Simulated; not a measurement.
A starting guess for Rh:

```
CELL_PARAMETERS angstrom
      0.00000     1.90000     1.90000
      1.90000     0.00000     1.90000
      1.90000     1.90000     0.00000
ATOMIC_POSITIONS crystal
  Rh 0.00000 0.00000 0.00000
```

Task: What pressure does the unnamed program at the PBEsol level (PAW) find here?

Result: -4.5 GPa.

Task: Cell and atoms are relaxed under the start's symmetry. What changes?

Result: The volume shrinks by 1.6 % and the energy changes by -3 meV/atom; space group Fm-3m. Structure at the end of this relaxation, on a 15×15×15 k-mesh:
```
CELL_PARAMETERS angstrom
      0.00000     1.89004     1.89004
      1.89004     0.00000     1.89004
      1.89004     1.89004     0.00000
ATOMIC_POSITIONS crystal
  Rh 0.00000 0.00000 0.00000
```

Symmetry was held in the PBEsol relaxation. No spin polarisation was allowed.

Potentials: the earlier of the program's two PAW sets. The files were generated under PBE; for other functionals the program regenerates the frozen cores, and for LDA and PBEsol the local potential too.
